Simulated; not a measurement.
Method: DFT PBE, scalar-relativistic, plane waves, PAW. Settings: cutoff 420 eV, Γ-centred meshes spaced at most about 0.3 Å⁻¹, and about 0.25 Å⁻¹ or finer for metals (2π included), Gaussian smearing. No spin polarisation.

These are static total energies at zero pressure.

Compare these two cells of CaS2, each relaxed at this level.

A.

```
CELL_PARAMETERS angstrom
2.43744 -3.65181 0.00000
2.43744 3.65181 0.00000
0.00000 0.00000 3.83741
ATOMIC_POSITIONS crystal
Ca 0.50000 0.50000 0.50000
S 0.00000 0.50000 0.00000
S 0.50000 0.00000 0.00000
```

B.

```
CELL_PARAMETERS angstrom
4.10336 0.00000 0.00000
0.00000 4.10336 0.00000
0.00000 0.00000 4.01799
ATOMIC_POSITIONS crystal
Ca 0.00000 0.00000 0.50000
S 0.00000 0.50000 0.00000
S 0.50000 0.00000 0.00000
```

Question: Which form is favoured at zero pressure, and by what margin per atom?

Answer: A is lower, by 175 meV/atom. A has space group Cmmm (No. 65), 22.8 Å³/atom and no gap on its mesh; B has space group P4/mmm (No. 123), 22.6 Å³/atom and no gap. Counting S atoms around Ca (those within 1.25 times the shortest such distance or 1.15 times the sum of covalent radii), A and B both have Ca 8. Both come from invented guesses.

A magnetic state wasn't ruled out in cells without spin, among them Cmmm, P4/mmm. Cells relaxed within their symmetry can be saddle points.
